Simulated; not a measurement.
With DFT-PBEsol with PAW potentials, Ge2BP in the trigonal phase (R3m; B on 3a, P on 3a, Ge on 3a, Ge on 3a) relaxes to a = 3.584 Å, c = 17.979 Å. B has 4 nearest neighbours from 1.94 Å (tetrahedral); of the two Ge sites, the one bonded to P has 4 nearest neighbours from 2.34 Å (tetrahedral). Its formation energy from the elements is 0.064 eV/atom, with no fitted shifts.

Electronic character: metallic (no gap).

An equation-of-state fit gives a bulk modulus of 98.8 GPa. The highest mode at Γ lies at 645 cm⁻¹.

The start of the workflow was typed in or built on a structure type; neither database checked (COD, Materials Project) lists it. Whether it is the stable phase at ambient conditions was not checked. The cell was relaxed with PBEsol under the symmetry of its start; its stability against distortions is not shown here. As this level gives no gap, phonon frequencies hold no LO–TO term and depend on the k-mesh and smearing (Fermi–Dirac, 0.1 eV here). The references are the lowest solids computed at this level, not always the standard phases. Scalar-relativistic: spin–orbit coupling is off unless named, which matters more the heavier the elements.

Potentials: the earlier of the program's two PAW sets. The files were generated under PBE; for other functionals the program regenerates the frozen cores, and for LDA and PBEsol the local potential too.
